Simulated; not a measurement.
Input:

Input:
```yaml
crystal:
  lattice:
    - [3.4587109198, 0.0, 0.0]
    - [-1.7293554599, 2.9953315209, 0.0]
    - [0.0, 0.0, 7.4807002288]
  atoms:
    - { symbol: B, position: [0.5, 0.0, 0.5] }
    - { symbol: B, position: [0.0, 0.5, 0.1666666667] }
    - { symbol: B, position: [0.5, 0.5, 0.8333333333] }
    - { symbol: As, position: [0.5, 0.0, 0.0] }
    - { symbol: As, position: [0.0, 0.5, 0.6666666667] }
    - { symbol: As, position: [0.5, 0.5, 0.3333333333] }
kpoints:
  mp_grid: { grid: [9, 9, 4] }
basis: { xc_grid: 2 }
hamiltonian:
  xc: pbe
  pseudopotentials: { kind: paw }
scf:
  occupations: { method: gaussian, width: 0.01 }
relax:
  f_tol: 0.01
  max_steps: 60
  cell: { stress_tol: 0.015 }
output: { eigenvalues: true }
```

Output (shortened):

```
Pseudopotential: B, paw, valence charge 3
Pseudopotential: As, paw, valence charge 15
Functional definition: PBE
Crystal: 6 atoms, lattice volume = 77.500 Å³
Basis set: ecut = 420 eV, 1531 PW (Γ), exchange–correlation on 48×48×108 points (8 copies of the dense FFT grid, shifted against one another)
Bands: 33, of which v1, the nominal top of the filled ones, is band 27 counted from 1 (26 counted from 0)
Symmetry: 12 space group operations
Space group: P6222 (ITA 180), of the structure as read, at distance tolerance 4.3e-5 Å
k-points: 36 of 324 (time reversal used)
SCF iter   1: F=—  HF=-15033.636567 eV  |F-HF|=—  |Δ(HF+E_count)|=         —  Δρ=3.35e-3  dr2=8.58e-3  ethr=1.77e-3  ⟨swp⟩=6.0  Hψ=4799  notcnv=0
preconditioner: auto → Resta (q_TF=auto, 2.569 Å⁻¹)
SCF iter   2: F=—  HF=-15033.635485 eV  |F-HF|=—  |Δ(HF+E_count)|=   1.08e-3  Δρ=1.74e-3  dr2=1.85e-3  ethr=1.59e-5  ⟨swp⟩=3.0  Hψ=2609  notcnv=0  defer=56
SCF iter   3: F=—  HF=-15033.635617 eV  |F-HF|=—  |Δ(HF+E_count)|=   1.32e-4  Δρ=6.32e-4  dr2=3.20e-4  ethr=3.43e-6  ⟨swp⟩=2.0  Hψ=2264  notcnv=0  defer=56
SCF iter   4: F=—  HF=-15033.635546 eV  |F-HF|=—  |Δ(HF+E_count)|=   7.12e-5  Δρ=2.10e-4  dr2=3.49e-5  ethr=5.93e-7  ⟨swp⟩=2.0  Hψ=2257  notcnv=0  defer=56
SCF iter   5: F=—  HF=-15033.635565 eV  |F-HF|=—  |Δ(HF+E_count)|=   1.85e-5  Δρ=3.94e-5  dr2=8.84e-7  ethr=6.46e-8  ⟨swp⟩=2.0  Hψ=2104  notcnv=0  defer=56
SCF iter   6: F=-15033.635564 eV  HF=-15033.635564 eV  |F-HF|=3.63e-8  |Δ(HF+E_count)|=   5.22e-7  Δρ=7.56e-6  dr2=3.62e-8  ethr=1.85e-10  ⟨swp⟩=7.2  Hψ=5294  notcnv=0
SCF 1 converged in 6 iterations: F = -15033.635564 eV  dr2 = 3.62e-8
relax step   1: F+E_penalty+E_count = -15033.63556402 eV  Δ(F+E_penalty+E_count) = +0.000e0 eV  max|allowed force component| = 9.787e-17 eV/Å  Δτ_max = 0.0000 Å  P = +0.020 GPa  Ω = 77.500 Å³  (6 SCF iters, dr2 threshold 1.00e-7 eV, accepted)
Crystal: 6 atoms, lattice volume = 77.508 Å³
iter 1 solved again at ethr=4.13e-10 eV; its pass at ethr=3.10e-3 eV (dr2=2.23e-7 eV) is discarded
SCF iter   1: F=—  HF=-15033.635547 eV  |F-HF|=—  |Δ(HF+E_count)|=         —  Δρ=1.83e-5  dr2=2.09e-7  ethr=4.13e-10  ⟨swp⟩=2.2  Hψ=5642  notcnv=0
preconditioner: auto → Resta (q_TF=auto, 2.569 Å⁻¹)
SCF iter   2: F=—  HF=-15033.635558 eV  |F-HF|=—  |Δ(HF+E_count)|=   1.16e-5  Δρ=9.54e-6  dr2=4.01e-8  ethr=3.87e-10  ⟨swp⟩=2.0  Hψ=2158  notcnv=0
SCF iter   3: F=—  HF=-15033.635558 eV  |F-HF|=—  |Δ(HF+E_count)|=   7.65e-9  Δρ=4.09e-6  dr2=7.30e-9  ethr=7.42e-11  ⟨swp⟩=2.1  Hψ=1588  notcnv=0
SCF iter   4: F=-15033.635558 eV  HF=-15033.635558 eV  |F-HF|=6.00e-11  |Δ(HF+E_count)|=   2.31e-9  Δρ=6.04e-7  dr2=2.26e-10  ethr=6.81e-12  ⟨swp⟩=4.0  Hψ=3648  notcnv=0
SCF 2 converged in 4 iterations: F = -15033.635558 eV  dr2 = 2.26e-10
relax step   2: F+E_penalty+E_count = -15033.63555843 eV  Δ(F+E_penalty+E_count) = +5.588e-6 eV  max|allowed force component| = 3.851e-16 eV/Å  Δτ_max = 0.0000 Å  P = +0.005 GPa  Ω = 77.508 Å³  energy of the carried Pulay correction = -5.752e-6 eV  (4 SCF …
Crystal: 6 atoms, lattice volume = 77.511 Å³
iter 1 solved again at ethr=1.42e-10 eV; its pass at ethr=3.10e-3 eV (dr2=7.69e-8 eV) is discarded
SCF iter   1: F=—  HF=-15033.635546 eV  |F-HF|=—  |Δ(HF+E_count)|=         —  Δρ=9.91e-6  dr2=7.19e-8  ethr=1.42e-10  ⟨swp⟩=2.2  Hψ=5644  notcnv=0
preconditioner: auto → Resta (q_TF=auto, 2.569 Å⁻¹)
SCF iter   2: F=—  HF=-15033.635558 eV  |F-HF|=—  |Δ(HF+E_count)|=   1.16e-5  Δρ=5.23e-6  dr2=1.65e-8  ethr=1.33e-10  ⟨swp⟩=2.0  Hψ=1374  notcnv=0
SCF iter   3: F=-15033.635558 eV  HF=-15033.635558 eV  |F-HF|=2.18e-11  |Δ(HF+E_count)|=  4.00e-11  Δρ=1.19e-6  dr2=7.91e-10  ethr=2.03e-12  ⟨swp⟩=3.0  Hψ=4516  notcnv=0
SCF 3 converged in 3 iterations: F = -15033.635558 eV  dr2 = 7.91e-10
relax step   3: F+E_penalty+E_count = -15033.63555786 eV  Δ(F+E_penalty+E_count) = +5.683e-7 eV  max|allowed force component| = 6.695e-16 eV/Å  Δτ_max = 0.0000 Å  P = +0.000 GPa  Ω = 77.511 Å³  energy of the carried Pulay correction = -7.402e-6 eV  (3 SCF …
Crystal: 6 atoms, lattice volume = 77.511 Å³
iter 1 solved again at ethr=7.73e-8 eV; its pass at ethr=3.10e-3 eV (dr2=4.17e-5 eV) is discarded
SCF iter   1: F=—  HF=-15033.635550 eV  |F-HF|=—  |Δ(HF+E_count)|=         —  Δρ=1.20e-6  dr2=7.70e-10  ethr=7.73e-8  ⟨swp⟩=3.0  Hψ=7439  notcnv=0
preconditioner: auto → Resta (q_TF=auto, 2.569 Å⁻¹)
SCF iter   2: F=—  HF=-15033.635563 eV  |F-HF|=—  |Δ(HF+E_count)|=   1.24e-5  Δρ=7.71e-7  dr2=3.30e-10  ethr=1.43e-12  ⟨swp⟩=3.1  Hψ=3000  notcnv=0
SCF iter   3: F=—  HF=-15033.635563 eV  |F-HF|=—  |Δ(HF+E_count)|=  1.09e-10  Δρ=3.54e-7  dr2=7.20e-11  ethr=1.00e-12  ⟨swp⟩=1.0  Hψ=1188  notcnv=0
SCF iter   4: F=-15033.635563 eV  HF=-15033.635563 eV  |F-HF|=9.09e-12  |Δ(HF+E_count)|=  1.82e-11  Δρ=5.86e-8  dr2=1.51e-12  ethr=1.00e-12  ⟨swp⟩=4.0  Hψ=5234  notcnv=0
SCF 4 converged in 4 iterations: F = -15033.635563 eV  dr2 = 1.51e-12
relax step   4: F+E_penalty+E_count = -15033.63556273 eV  Δ(F+E_penalty+E_count) = -4.869e-6 eV  max|allowed force component| = 6.693e-16 eV/Å  Δτ_max = 0.0000 Å  P = +0.000 GPa  Ω = 77.511 Å³  stress off target by 2.42e-4 GPa  SCF on the basis re-selected at …
basis re-selected at this cell: Δ(F+E_penalty+E_count) = -4.869e-6 eV, ΔP = +0.000 GPa vs the last step
the relaxation is at rest under the 12 symmetry operations that the run kept from its start: a minimum is not shown …
SCF converged after 4 iterations
Stability not checked: this state was not tested for a lower state beside it, because too few of the mixer's solves of this state at the end of the SCF gave a …
Free energy (F): -15033.635563 eV
Harris-Foulkes:  -15033.635563 eV  (|F-HF|=9.09e-12)
Internal energy: -15033.635563 eV  (E = F + TS)
E sigma→0 (E₀):  -15033.635563 eV
Fermi energy:    12.722009 eV
--- Per-component energies (eV) ---
  E_band       = -585.966905
  E_kinetic    = 449.481131
  E_local      = -4833.444924  (includes V_loc(G=0)·N_el)
  E_nonlocal   = -1972.806061
  E_hartree    = 2719.856406
  E_xc         = -332.594327
  E_vxc        = -350.851853  (∫ρ·V_xc dr)
  E_paw        = -5745.013432  (= ΣΔE_a)
  E_vpaw       = 681.941885  (= ΣTr[D̂ρ^β])
  E_aug_tail   = 0.000015  (compensation charges beyond the density's cutoff)
  E_ewald      = -5319.114371
  E_smearing   =  0.000000  (= −TS)
  E_closure    = 0.000000  (closes the sum)
  Σ components = -15033.635563   (vs F -15033.635563, Δ=0.00e0)
  [band-id]    e_kinetic+e_local+e_nonlocal+2·e_hartree+e_vxc+e_vpaw+e_augmentation_tail = -585.966996   (vs E_band -585.966905, Δ=-9.06e-5)
--- Forces (eV/Å), atoms counted from 1 ---
  atom   1  B      0.00000000     0.00000000     0.00000000
  atom   2  B      0.00000000     0.00000000     0.00000000
  atom   3  B      0.00000000     0.00000000     0.00000000
  atom   4  As     0.00000000     0.00000000     0.00000000
  atom   5  As     0.00000000     0.00000000     0.00000000
  atom   6  As     0.00000000     0.00000000     0.00000000
  max |Σ_I F_I| component: 7.63e-17 eV/Å
--- Stress (GPa, compression-positive) ---
        0.000242       0.000000       0.000000
        0.000000       0.000242       0.000000
        0.000000       0.000000       0.000228
  P = ⅓ Tr σ = 0.0002 GPa (0.002 kbar)
--- Band table (eV; the first three rows and the last of 36) ---
  k-point 0: bands = ["-23.9748", "-23.9748", "-23.9569", "-23.9569", "-23.9564", "-23.9539", "-23.9458", "-23.9425", "-23.9425", "-23.9424", "-23.9422", "-23.9414", "-23.9414", "-23.9371", "-23.9371", "-3.7163", "-1.3575", "-1.3575", "5.9520", "5.9520", …
  k-point 1: bands = ["-23.9812", "-23.9662", "-23.9574", "-23.9566", "-23.9558", "-23.9542", "-23.9470", "-23.9445", "-23.9445", "-23.9427", "-23.9413", "-23.9411", "-23.9396", "-23.9391", "-23.9352", "-3.5656", "-2.3723", "-0.1494", "4.0416", "8.0340", …
  k-point 2: bands = ["-23.9835", "-23.9581", "-23.9581", "-23.9571", "-23.9571", "-23.9551", "-23.9471", "-23.9471", "-23.9455", "-23.9417", "-23.9417", "-23.9407", "-23.9407", "-23.9383", "-23.9345", "-3.1152", "-3.1152", "0.6856", "2.9632", "8.7365", …
  k-point 35: bands = ["-23.9740", "-23.9740", "-23.9682", "-23.9551", "-23.9532", "-23.9532", "-23.9416", "-23.9412", "-23.9412", "-23.9376", "-23.9375", "-23.9375", "-23.9356", "-23.9343", "-23.9343", "-0.1969", "0.4793", "0.4793", "2.7129", "4.7200", …
--- Relaxed structure (3 steps of the walk, 3 accepted, 1 SCFs on fresh bases) ---
  F+E_penalty+E_count = -15033.63556273 eV   max|allowed force component| = 6.693e-16 eV/Å   (the final SCF, on the basis selected at the relaxed cell)
  cell:  # Å, volume = 77.5111 Å³
    - [3.458744691482381, 0.0, 0.0]
    - [-1.7293723457411905, 2.9953607680283127, 0.0]
    - [0.0, 0.0, 7.481634744515391]
  atoms:
    - { symbol: B, position: [0.5000000000000001, 0.0, 0.5000000000000001] }
    - { symbol: B, position: [0.0, 0.5000000000000001, 0.16666666666666666] }
    - { symbol: B, position: [0.5000000000000001, 0.5000000000000001, 0.8333333333333334] }
    - { symbol: As, position: [0.5000000000000001, 0.0, 0.0] }
    - { symbol: As, position: [0.0, 0.5000000000000001, 0.6666666666666666] }
    - { symbol: As, position: [0.5000000000000001, 0.5000000000000001, 0.3333333333333333] }
```

Cost: roughly 27 core-seconds on shared cores.

Space group P6_222. The start of the workflow was typed in or built on a structure type; neither database checked (COD, Materials Project) lists it. It is not the phase usual at ambient conditions (space group No. 216). The cell was relaxed with PBE under the symmetry of its start; its stability against distortions is not shown here. Its formation energy is positive at this level, so the cell may be metastable or incomplete. Scalar-relativistic: spin–orbit coupling is off unless named, which matters more the heavier the elements.

Potentials: the later of the program's two PAW sets.

The program is a plane-wave DFT code.
